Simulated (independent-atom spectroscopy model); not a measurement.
**X-ray reflectivity of PbS / GaAs**

Calculated: specular X-ray reflectivity by Parratt recursion with Névot-Croce roughness and Henke factors; no beam divergence or background; θ is the grazing angle of incidence, not 2θ. Photon energy 6930.3 eV; layers from the top.

| layer | density (g/cm³) | thickness (nm) | roughness of its top (nm) |
| --- | --- | --- | --- |
| PbS | 7.14 | 1.95 | 0.65 |
| GaAs | 5.32 | substrate | 0.65 |

```
θ (°)  log₁₀ R
  0.1    -0.02
 0.15    -0.04
  0.2    -0.05
 0.25    -0.07
  0.3    -0.10
 0.35    -0.19
  0.4    -0.86
 0.45    -1.24
  0.5    -1.50
 0.55    -1.72
  0.6    -1.90
 0.65    -2.06
  0.7    -2.20
 0.75    -2.34
  0.8    -2.46
 0.85    -2.57
  0.9    -2.68
 0.95    -2.79
    1    -2.89
 1.05    -3.00
  1.1    -3.10
 1.15    -3.19
  1.2    -3.29
 1.25    -3.39
  1.3    -3.49
 1.35    -3.59
  1.4    -3.68
 1.45    -3.78
  1.5    -3.88
 1.55    -3.99
  1.6    -4.09
 1.65    -4.19
  1.7    -4.30
 1.75    -4.41
  1.8    -4.52
 1.85    -4.63
  1.9    -4.74
 1.95    -4.86
    2    -4.97
 2.05    -5.09
```

The reflectivity stays below one half from 0.4° on. Away from its ends the grid shows no minima deeper than 0.02 in log₁₀ R, and log₁₀ R is -5.1 at 2.05°.
